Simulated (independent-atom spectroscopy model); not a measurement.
## VPO₄: photoelectron survey

Material: VPO₄, density 3.792 g/cm³ (from a cell in the Crystallography Open Database). Simulated without chemical shifts from Dirac-Slater cross sections, dipole angular factors and TPP-2M paths; analyser transmission is flat. The TPP-2M gap parameter is set to 0, which shortens the paths if the solid is an insulator. The tabulated P 2p energy lies about 5 eV above that of elemental phosphorus, near the values of phosphates. At this photon energy non-dipole terms are ignored and TPP-2M is extrapolated. Listed are full shells bound by more than 14 eV, with kinetic energy above 150 eV and area above 1 % of the strongest (a doublet is listed only if both partners pass the cuts on binding and kinetic energy, and then whole if its stronger partner passes 1 %); Auger lines and the 2s levels of N, O and F are left out, and shallow levels are bands in real solids.

Input settings:

```yaml
task: "xps"
elements: ["V", "P", "O"]
counts: [1, 1, 4]
density: 3.792   # g/cm^3
photon_energy: 5414.7   # eV
source_analyser_angle: 90   # deg
valence_electrons: 34
tpp_gap_parameter: 0.0   # eV
```

Conditions: photon energy 5414.7 eV, 90° between source and analyser.

Peaks as binding energy (eV) (assignment, relative intensity): 37.2 (V 3p, 3.2), 66.3 (V 3s, 5.9), 135.3 (P 2p3/2, 1.3), 136.2 (P 2p1/2, 0.69), 189.3 (P 2s, 9.2), 512.1 (V 2p3/2, 16.0), 519.8 (V 2p1/2, 8.4), 532.0 (O 1s, 47.5), 626.7 (V 2s, 38.6), 2145.5 (P 1s, 100.0).
